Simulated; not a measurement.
ZnO (wurtzite, space group No. 186) at seven volumes, the unnamed program at the PBEsol level (PAW), shape and atoms relaxed at each. One row is withheld.

```json
[
 {"V (Å³/atom)": "10.717", "P (GPa)": "16.88", "gap on the k-mesh (eV)": "0.83"},
 {"V (Å³/atom)": "11.070", "P (GPa)": "10.31", "gap on the k-mesh (eV)": "0.79"},
 {"V (Å³/atom)": "11.423", "P (GPa)": "4.74", "gap on the k-mesh (eV)": "0.75"},
 {"V (Å³/atom)": "11.776", "P (GPa)": "0.02", "gap on the k-mesh (eV)": "0.70"},
 {"V (Å³/atom)": "12.130", "P (GPa)": "-3.99", "gap on the k-mesh (eV)": "0.66"},
 {"V (Å³/atom)": "12.483", "P (GPa)": "-7.40", "gap on the k-mesh (eV)": "0.62"},
 {"V (Å³/atom)": "12.836", "P (GPa)": "?", "gap on the k-mesh (eV)": "?"}
]
```

Question: Fit the shown pressures and predict the withheld one.

Answer: P = (3/2)B₀(x^(7/2) − x^(5/2))[1 + (3/4)(B′ − 4)(x − 1)] with x = (V₀/V)^(2/3). Least squares on the six rows gives V₀ = 11.778 Å³/atom, B₀ = 145 GPa, B′ = 4.46. At V = 12.836, x = 0.9443 and P = -10.30 GPa. The run itself gave -10.31 GPa.

Question: Do the same for the gap.

Answer: A parabola in y = ln(V/V₀) gives E_g = 0.70 + (-1.4)y + (-1)y² eV; at y = 0.0860 that is 0.58 eV. The run gave 0.58 eV.

Space group P6_3mc (wurtzite). The PBEsol relaxation kept the symmetry of its start.

Potentials: the later of the program's two PAW sets.
